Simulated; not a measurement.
In PBEsol in a plane-wave PAW code, SiGe in the trigonal phase (R-3m; Si on 6c, Ge on 6c) relaxes to a = 3.921 Å, c = 19.175 Å. Si has 4 nearest neighbours from 2.35 Å (tetrahedral); Ge has 4 nearest neighbours from 2.40 Å (tetrahedral). Its formation energy from the elements is 0.012 eV/atom, with no fitted shifts.

The Kohn–Sham gap is 0.33 eV (indirect). The valence maximum lies at Γ and the conduction minimum at F (3 equivalent valleys). HSE06 on the same cell gives 1.01 eV. Gap from PBEsol with spin–orbit coupling: 0.27 eV. The electron mass is 0.11, 0.19, 0.90 mₑ (principal values).

The bulk modulus is 80.8 GPa. The relaxed-ion elastic constants in GPa are C11 = 165, C12 = 44.2, C13 = 34.9, C14 = -12.3, C33 = 171, C44 = 50.8. The elastic constants imply a Debye temperature near 451 K. Perturbation theory gives ε∞ = 15.3 (xx = yy), 15.5 (zz). Born charges are Si -0.05, Ge +0.05 e. Without the LO–TO term the highest mode at Γ lies at 467 cm⁻¹.

The start of the workflow was typed in or built on a structure type; neither database checked (COD, Materials Project) lists it. Whether it is the stable phase at ambient conditions was not checked. The cell was relaxed with PBEsol under the symmetry of its start; whether a distortion lowers the energy is not shown. The references are the lowest solids computed at this level, not always the standard phases. Spin–orbit coupling is left out wherever it is not named.

Potentials: the earlier of the program's two PAW sets. The files were generated under PBE; for other functionals the program regenerates the frozen cores, and for LDA and PBEsol the local potential too.
